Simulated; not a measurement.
A starting guess for V:

```yaml
crystal:
  lattice:
    - [-1.51000, 1.51000, 1.51000]
    - [1.51000, -1.51000, 1.51000]
    - [1.51000, 1.51000, -1.51000]
  atoms:
    - { symbol: V, position: [0.00000, 0.00000, 0.00000], spin: 2.0 }
```

Q: What pressure does plane-wave PAW PBE find here?

A: -4.2 GPa.

Q: Cell and atoms are relaxed under the start's symmetry. What changes?

A: The volume shrinks by 2.4 % and the energy changes by -4 meV/atom; space group Im-3m. Structure at the end of this first relaxation, on a 15×15×15 k-mesh:
```yaml
crystal:
  lattice:
    - [-1.49798, 1.49798, 1.49798]
    - [1.49798, -1.49798, 1.49798]
    - [1.49798, 1.49798, -1.49798]
  atoms:
    - { symbol: V, position: [0.00000, 0.00000, 0.00000] }
```

The PBE relaxation kept the symmetry of its start. The workflow began spin-polarised and lost its moments.

Potentials: the earlier of the program's two PAW sets.
